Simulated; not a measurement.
Crystals of one structure type (rock salt) and one family of elements, relaxed and computed with PBE in a plane-wave PAW code.

| crystal | V (Å³/atom) | highest Γ mode, no LO–TO term (cm⁻¹) |
|---|---|---|
| RbF | 23.68 | 132 |
| LiI | 27.26 | 117 |
| NaBr | 27.48 | 122 |
| CsCl | 44.30 | ? |
| RbI | 52.48 | 65 |

**Question.** Fit a straight line to ln ω against ln V and predict the withheld value.

**Answer.** Least squares on the 4 shown rows: ln ω = -0.91 × ln V + (7.783), with a scatter of 2 %. For CsCl this gives 76. The run itself gave 86, outside the scatter: the line misses something about this case.

Not the usual ambient phase: CsCl, rock salt. All cells were relaxed under the symmetry of their starts (and spin orders); stability against distortions was not tested throughout. Spin–orbit coupling is left out wherever it is not named.

Potentials: the later of the program's two PAW sets.
